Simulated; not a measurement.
Zr:
Space group P6₃/mmc (No. 194); a = b = 3.1838 Å, c = 5.1186 Å, α = β = 90.00°, γ = 120.00°

```tsv
atom	site	symmetry	x	y	z
Zr	2d	-6m2	0.6667	0.3333	0.2500
```

Relaxed at zero pressure with plane-wave PAW PBEsol.

Question: The volume is raised by 9 % and shape and atoms relax at that volume. What pressure results, and how do the axes share the change?

Answer: -7.4 GPa; a 3.2 %, b 3.2 %, c 2.3 %; the energy rises by 49 meV/atom.

Question: Give the new structure.

Answer: 
Space group P6₃/mmc (No. 194); a = 3.286 Å, b = 3.286 Å, c = 5.236 Å, α = 90.00°, β = 90.00°, γ = 120.00°

```tsv
atom	site	symmetry	x	y	z
Zr	2d	-6m2	0.6667	0.3333	0.2500
```

The phase is kept; no other phase was compared at this pressure.

Space group P6_3/mmc (hcp (Mg type)). The PBEsol relaxation kept the symmetry of its start. The run is not spin-polarised. Axis ratios of metals converge slowly with the k-mesh, so a and c are less sure than the volume.

Potentials: the earlier of the program's two PAW sets. The files were generated under PBE; for other functionals the program regenerates the frozen cores, and for LDA and PBEsol the local potential too.
